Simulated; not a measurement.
Free-standing sheets of Ge2H, H-ended (001) 2×1 sheet of 4 planes layer and Bi2VTe4, MnBi2Te4-type layer are relaxed with PBE (plane waves, PAW). Aligned at the vacuum level, what band offsets and what type of junction result?

Ge2H: VBM -4.73, CBM -3.64 eV; Bi2VTe4: VBM -4.06, CBM -3.90 eV. Valence offset 0.67 eV (Bi2VTe4 higher), conduction offset 0.26 eV (Bi2VTe4 lower): type I (straddling).

Natural alignment of Kohn–Sham levels: no interface dipole, strain or quasiparticle shift.

Spin orders computed, not proven ground states: Bi2VTe4, MnBi2Te4-type layer ferromagnetic. All cells were relaxed under the symmetry of their starts (and spin orders); stability against distortions was not tested throughout. Spin–orbit coupling is left out wherever it is not named. Constructed layers (a layer type filled with these elements): Ge2H, H-ended (001) 2×1 sheet of 4 planes layer; Bi2VTe4, MnBi2Te4-type layer.

Potentials: the later of the program's two PAW sets.

Edges and masses are those of Kohn–Sham bands, whose gap is no quasiparticle gap.
